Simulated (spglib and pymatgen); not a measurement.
The cell below is in an arbitrary setting: basis, origin, orientation and order of atoms are not standard.

```yaml
crystal:
  lattice:
    - [4.51645, -2.51303, -4.19859]
    - [-0.62695, 6.59667, 0.65776]
    - [5.27263, -6.09710, -1.23994]
  atoms:
    - { symbol: Ru, position: [0.10827, 0.96298, 0.08438] }
    - { symbol: Ru, position: [0.09063, 0.72180, 0.60202] }
    - { symbol: Ru, position: [0.34945, 0.22180, 0.60202] }
    - { symbol: Ru, position: [0.84945, 0.98062, 0.60202] }
    - { symbol: Si, position: [0.84945, 0.39696, 0.31019] }
    - { symbol: Si, position: [0.67429, 0.72180, 0.31019] }
    - { symbol: Si, position: [0.52461, 0.54664, 0.95987] }
    - { symbol: Si, position: [0.34945, 0.22180, 0.31019] }
```

### Question
Reduce this cell to its standard setting and name the space group.

### Answer
Cubic, point group 23, Pearson symbol cP8; the primitive cell holds 8 atoms. Sites, in one of the equivalent choices of origin:

Space group P2₁3 (No. 198); a = b = c = 4.709 Å, α = β = γ = 90.00°

```
atom  site  symmetry       x       y       z
----  ----  --------  ------  ------  ------
Si      4a       .3.  0.8376  0.8376  0.8376
Ru      4a       .3.  0.1294  0.1294  0.1294
```

The structure is the DFT-relaxed one (GGA, GGA+U or r2SCAN) of Materials Project entry mp-189. Worked out with spglib and pymatgen to 0.01 Å.
